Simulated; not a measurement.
SiO$_{2}$ (space group R32)

```xyz
9
Lattice="3.9621 2.2875 2.6065 -3.9621 2.2875 2.6065 0.0000 -4.5750 2.6065" Properties=species:S:1:pos:R:3 pbc="T T T"
Si     1.7065     0.0000     3.9097
Si    -0.8533     1.4779     3.9097
Si    -0.8533    -1.4779     3.9097
O     -1.5133     0.0000     3.9097
O      0.7566    -1.3105     3.9097
O      0.7566     1.3105     3.9097
O     -1.3213    -2.2865     2.6065
O      2.6408    -0.0010     2.6065
O     -1.3195     2.2875     2.6065
```

Method: LDA (plane waves to 420 eV, PAW, scalar-relativistic). Harmonic phonons by density-functional perturbation theory on a 6×6×6 k mesh, in cm⁻¹; i marks imaginary ones, q is in fractions of the reciprocal vectors of the cell shown, and the three acoustic modes at Γ are left out. The non-analytic (LO-TO) term is not included, so polar modes at Γ have their transverse values. SiO2 was relaxed with its symmetry unable to fall. This structure of SiO2 comes from the Materials Project and wasn't matched to a measured cell, so whether it has been observed is unchecked; the measured cells at hand, high-temperature and high-pressure phases among them, have space group No. 92 or 136 or 152 or 180.

Q: Is the structure dynamically stable at Γ?

A: Yes, it has no imaginary mode at Γ; other wave vectors were not tested.

Q: Predict the phonon wavenumbers at Γ.

A: 
```tsv
q	wavenumbers (cm⁻¹)
Γ	42, 148 (×2), 285 (×2), 319, 344, 365 (×2), 404 (×2), 437, 570, 713 (×2), 809 (×2), 829, 1025, 1041 (×2), 1093, 1160 (×2)
```
